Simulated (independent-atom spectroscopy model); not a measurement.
## X-ray reflectivity of CeO₂ / B₄C / Ta / LiNbO₃ / Si

Model calculation of the specular X-ray reflectivity by Parratt recursion with Névot-Croce roughness and Henke factors; no beam divergence or background; θ is the grazing angle of incidence, not 2θ. Photon energy 8047.8 eV; layers from the top.

```tsv
layer	density (g/cm³)	thickness (nm)	roughness of its top (nm)
CeO₂	7.09	48.3	0.14
B₄C	2.49	52.9	0.86
Ta	14.39	2.38	0.17
LiNbO₃	4.23	16.6	0.63
Si	2.33	substrate	0.58
```

```tsv
θ (°)	log₁₀ R
0.06	-0.02
0.07	-0.02
0.08	-0.03
0.09	-0.03
0.1	-0.04
0.11	-0.04
0.12	-0.04
0.13	-0.05
0.14	-0.05
0.15	-0.06
0.16	-0.06
0.17	-0.07
0.18	-0.07
0.19	-0.08
0.2	-0.08
0.21	-0.09
0.22	-0.10
0.23	-0.10
0.24	-0.11
0.25	-0.12
0.26	-0.13
0.27	-0.14
0.28	-0.15
0.29	-0.17
0.3	-0.19
0.31	-0.21
0.32	-0.24
0.33	-0.28
0.34	-0.33
0.35	-0.40
0.36	-0.50
0.37	-0.59
0.38	-0.69
0.39	-0.83
0.4	-0.88
0.41	-0.96
0.42	-1.07
0.43	-1.01
0.44	-1.24
0.45	-1.43
0.46	-1.18
0.47	-1.27
0.48	-1.56
0.49	-1.35
0.5	-1.39
0.51	-1.93
0.52	-1.71
0.53	-1.39
0.54	-1.54
0.55	-2.04
0.56	-1.69
0.57	-1.56
0.58	-2.09
0.59	-2.32
0.6	-1.57
0.61	-1.56
0.62	-2.23
0.63	-2.21
0.64	-1.67
0.65	-1.86
```

The reflectivity stays below one half from 0.34° on. Away from its ends the grid shows 7 minima deeper than 0.02 in log₁₀ R, and log₁₀ R is -1.9 at 0.65°. Above the critical angle this step would barely resolve the fastest fringes.
